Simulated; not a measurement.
Polymorphs of In$_{2}$Au, each relaxed with PBE in a plane-wave PAW code:

A: fluorite or antifluorite type (Fm-3m)
a = b = c = 6.6908 Å, α = β = γ = 90.00°

| atom | site | symmetry | x | y | z |
|---|---|---|---|---|---|
| In | 8c | -43m | 0.2500 | 0.2500 | 0.2500 |
| Au | 4a | m-3m | 0.0000 | 0.0000 | 0.0000 |

B: cubic Laves (MgCu2 type) (Fd-3m)
a = 8.519 Å, b = 8.519 Å, c = 8.519 Å, α = 90.00°, β = 90.00°, γ = 90.00°

```csv
atom,site,symmetry,x,y,z
In,16c,.-3m,0.1250,0.1250,0.1250
Au,8b,-43m,0.5000,0.5000,0.5000
```

**Question.** Put the candidates in order of energy per atom at 0 K, lowest first, for PBE.

**Answer.** A (+0 meV/atom), B (+536 meV/atom)

Constructed cells (a structure type filled with these elements, in neither database checked): B. Standing as an ambient phase not checked: A. All cells were relaxed under the symmetry of their starts (and spin orders); stability against distortions was not tested throughout. Scalar-relativistic: spin–orbit coupling is off unless named, which matters more the heavier the elements.

Energies hold the estimated change up to a 700 eV cutoff; steps of a few meV lie near the error of the meshes.

Potentials: the earlier of the program's two PAW sets.
